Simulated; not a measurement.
CdNi3N (anti-perovskite, space group No. 221) under volume change, plane-wave PAW PBE, scaled uniformly.

```
V (Å³/atom)  E − E(relaxed) (meV/atom)  P (GPa)
-----------  -------------------------  -------
10.438                            63.9    21.72
10.782                               …        …
11.126                             6.3     6.03
11.470                             0.0     0.03
11.814                             5.5    -5.01
12.158                               …        …
12.502                            44.7   -12.77
```

Some entries are withheld; supply them.


- 12.158, E − E(relaxed) (meV/atom): 21.0
- 12.158, P (GPa): -9.24
- 10.782, E − E(relaxed) (meV/atom): 26.7
- 10.782, P (GPa): 13.19

What does a third-order Birch–Murnaghan fit give for V₀, B₀ and B′?

V₀ = 11.47 Å³/atom, B₀ = 183 GPa, B′ = 4.8.

Space group Pm-3m (anti-perovskite). The workflow started from a Materials Project entry (that database holds measured and hypothetical structures alike); the Crystallography Open Database files this formula in space group No. 221, but the cells were not matched. Whether it is the stable phase at ambient conditions was not checked. The PBE relaxation kept the symmetry of its start; of distortions, only those at the zone centre were tested. The run is not spin-polarised.

Potentials: the later of the program's two PAW sets.
